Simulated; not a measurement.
SrGa2:
Space group P6/mmm (No. 191); a = b = 4.3681 Å, c = 4.7824 Å, α = β = 90.00°, γ = 120.00°

```tsv
atom	site	symmetry	x	y	z
Sr	1a	6/mmm	0.0000	0.0000	0.0000
Ga	2d	-6m2	0.3333	0.6667	0.5000
```

Relaxed with PBE.

### Question
Which orbitals make up the states near the Fermi level at the PBE level (PAW)?

### Answer
Within 0.5 eV of the Fermi level: Ga 4p 85 %, outside the projected shells 10 %. Projections are on Löwdin-orthogonalised atomic valence shells; empty p or d shells of many metals are not among them.

### Question
Tabulate the density of states.

### Answer
States/eV per cell of 3 atoms, in 0.25 eV bins, energy from the Fermi level.

```tsv
E (eV)	total	Ga 4p	Ga 4s	Sr 5s
-7.85	0.82	0.14	0.58	0.07
-7.60	0.84	0.18	0.58	0.05
-7.35	0.87	0.22	0.58	0.04
-7.10	0.93	0.26	0.62	0.03
-6.85	1.14	0.33	0.75	0.02
-6.60	1.21	0.37	0.80	0.01
-6.35	0.53	0.18	0.34	0.00
-6.10	0.25	0.09	0.15	0.00
-5.85	0.00	0.00	0.00	0.00
-5.60	0.22	0.09	0.12	0.00
-5.35	0.89	0.40	0.45	0.02
-5.10	0.97	0.45	0.48	0.02
-4.85	0.85	0.40	0.42	0.01
-4.60	0.64	0.31	0.31	0.01
-4.35	0.55	0.26	0.27	0.00
-4.10	0.48	0.23	0.23	0.00
-3.85	0.43	0.21	0.21	0.00
-3.60	0.38	0.19	0.18	0.00
-3.35	0.38	0.20	0.16	0.01
-3.10	0.46	0.26	0.15	0.03
-2.85	0.66	0.43	0.14	0.06
-2.60	0.64	0.46	0.11	0.05
-2.35	0.93	0.69	0.13	0.07
-2.10	1.23	0.98	0.12	0.08
-1.85	1.51	1.22	0.13	0.09
-1.60	1.40	1.13	0.12	0.08
-1.35	1.41	1.18	0.10	0.06
-1.10	1.94	1.69	0.09	0.06
-0.85	2.22	1.98	0.06	0.06
-0.60	2.19	1.97	0.04	0.04
-0.35	2.22	1.97	0.03	0.04
-0.10	1.52	1.32	0.02	0.03
0.15	1.18	0.99	0.01	0.03
0.40	0.95	0.73	0.02	0.02
0.65	1.07	0.67	0.06	0.03
0.90	1.16	0.62	0.07	0.07
1.15	1.16	0.56	0.06	0.09
1.40	1.08	0.49	0.09	0.09
1.65	1.06	0.44	0.16	0.08
1.90	1.13	0.49	0.32	0.04
2.15	1.52	0.67	0.41	0.07
2.40	2.41	0.96	0.45	0.18
2.65	1.48	0.56	0.25	0.08
2.90	1.14	0.38	0.16	0.07
3.15	2.19	0.64	0.28	0.20
3.40	2.31	0.56	0.25	0.32
3.65	2.19	0.44	0.18	0.28
3.90	2.85	0.43	0.17	0.32
4.15	3.26	0.42	0.19	0.38
4.40	3.95	0.49	0.22	0.34
4.65	3.23	0.42	0.17	0.19
4.90	3.08	0.44	0.17	0.15
```

The first step of the workflow began from a Materials Project structure, measured or hypothetical; the Crystallography Open Database copy checked does not list it. Whether it is the stable phase at ambient conditions was not checked. The PBE relaxation kept the symmetry of its start; its stability against distortions is not shown here. Axis ratios of metals converge slowly with the k-mesh, so a and c are less sure than the volume. Scalar-relativistic: spin–orbit coupling is off unless named, which matters more the heavier the elements.

Potentials: the later of the program's two PAW sets.
